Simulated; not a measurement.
Total density of states per atom from DFT-r²SCAN with PAW potentials, in 0.25 eV bins, energy from the Fermi level:

(E (eV), states/eV/atom): (-7.85, 0.00); (-7.60, 0.00); (-7.35, 0.00); (-7.10, 0.01); (-6.85, 0.04); (-6.60, 0.08); (-6.35, 0.13); (-6.10, 0.17); (-5.85, 0.26); (-5.60, 5.03); (-5.35, 14.5); (-5.10, 0.83); (-4.85, 0.26); (-4.60, 0.00); (-4.35, 0.00); (-4.10, 0.00); (-3.85, 0.00); (-3.60, 0.05); (-3.35, 0.15); (-3.10, 0.20); (-2.85, 0.25); (-2.60, 0.23); (-2.35, 0.45); (-2.10, 0.65); (-1.85, 0.56); (-1.60, 0.66); (-1.35, 0.69); (-1.10, 0.83); (-0.85, 1.13); (-0.60, 1.08); (-0.35, 1.49); (-0.10, 1.01); (0.15, 0.67); (0.40, 0.52); (0.65, 0.18); (0.90, 0.66); (1.15, 1.15); (1.40, 2.21); (1.65, 9.21); (1.90, 8.23); (2.15, 1.57); (2.40, 1.07); (2.65, 0.75); (2.90, 1.16); (3.15, 1.27)

Pick the material that matches.
A) Rb3InS3, C2/m (Pearson symbol mS28)
B) GdSe, rock salt
C) Gd2In, P6_3/mmc (In on 2c, Gd on 2d, Gd on 2a)
D) RbGdS2, R-3m (Gd on 3b, S on 6c, Rb on 3a)

C, Gd2In, P6_3/mmc (In on 2c, Gd on 2d, Gd on 2a). Within 0.5 eV of the Fermi level: Gd 5d 69 %, In 5p 24 %. Projections are on Löwdin-orthogonalised atomic valence shells; empty p or d shells of many metals are not among them.

The workflow started from an entry of the Crystallography Open Database (COD). Its standing as an ambient phase is unchecked. Symmetry was held in the r²SCAN relaxation; whether a distortion lowers the energy is not shown. Spin order of the final state: ferromagnetic, the only order run, not a proven ground state. Caveat: open 4f shells can settle in a state that is not the lowest. Other orbital occupations within this spin state were not tried. No Hubbard U is applied. Scalar-relativistic: spin–orbit coupling is off unless named, which matters more the heavier the elements.

Potentials: the later of the program's two PAW sets.
